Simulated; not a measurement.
A generated cell, not matched to a known phase here, of Bi5As3: P1 (No. 1), aP8; a = 4.424 Å, b = 7.394 Å, c = 7.521 Å, α = 80.42°, β = 87.38°, γ = 73.93°. The numbers are results of PBE-D3(BJ) (plane waves to 420 eV, PAW, scalar-relativistic), not measurements. Element references, the lowest calculated here: Bi (R-3m), As (R-3m).

Total energies (eV/atom, σ → 0; comparable only within this code, potentials and settings):

| phase | E (eV/atom) |
|---|---|
| Bi5As3 (P1) | -9571.007 |
| Bi (R-3m) | -12399.681 |
| As (R-3m) | -4856.562 |

Task: What is the formation energy of this P1 form of Bi5As3 from the elements?

Result: E_f = -9571.007 − [5 × (-12399.681) + 3 × (-4856.562)] / 8 = 0.00 eV/atom (0.0 eV per formula unit).

A lower structure of this composition may exist, and whether it forms at all is not checked here.

Static energies, no anion corrections, no zero-point energy. Values are rounded to 0.01 eV/atom. Not shown to be the ambient phase of their composition (a lower form may be missing, and a cell relaxed within its start's symmetry can be a saddle point): Bi5As3 (P1). Spin-orbit coupling is missing from these energies, which matters for elements this heavy. The compounds carry no spin polarisation.
